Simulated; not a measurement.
ScF$_{3}$ (ReO3 type, Pm-3m) at seven volumes, the unnamed program at the PBEsol level (PAW), scaled uniformly. One row is withheld.

```csv
V (Å³/atom),P (GPa),gap on the k-mesh (eV)
14.794,11.18,6.77
15.282,6.82,6.61
15.770,3.13,6.45
16.258,-0.01,6.29
16.745,?,?
17.233,-4.95,5.98
17.721,-6.88,5.84
```

Problem. Fit the shown pressures and predict the withheld one.

Solution. Third-order Birch–Murnaghan: P = (3/2)B₀(x^(7/2) − x^(5/2))[1 + (3/4)(B′ − 4)(x − 1)] with x = (V₀/V)^(2/3). Least squares on the six rows gives V₀ = 16.256 Å³/atom, B₀ = 96.36 GPa, B′ = 4.40. At V = 16.745, x = 0.9804 and P = -2.68 GPa. The run itself gave -2.68 GPa.

Problem. Do the same for the gap.

Solution. A parabola in y = ln(V/V₀) gives E_g = 6.29 + (-5.2)y + (-1)y² eV; at y = 0.0296 that is 6.14 eV. The run gave 6.14 eV.

The workflow started from a Materials Project entry (that database holds measured and hypothetical structures alike); the Crystallography Open Database files this formula in space group No. 221, but the cells were not matched. Whether it is the stable phase at ambient conditions was not checked. The PBEsol relaxation kept the symmetry of its start; its stability against distortions is not shown here. No spin polarisation was allowed.

Potentials: the earlier of the program's two PAW sets. The files were generated under PBE; for other functionals the program regenerates the frozen cores, and for LDA and PBEsol the local potential too.
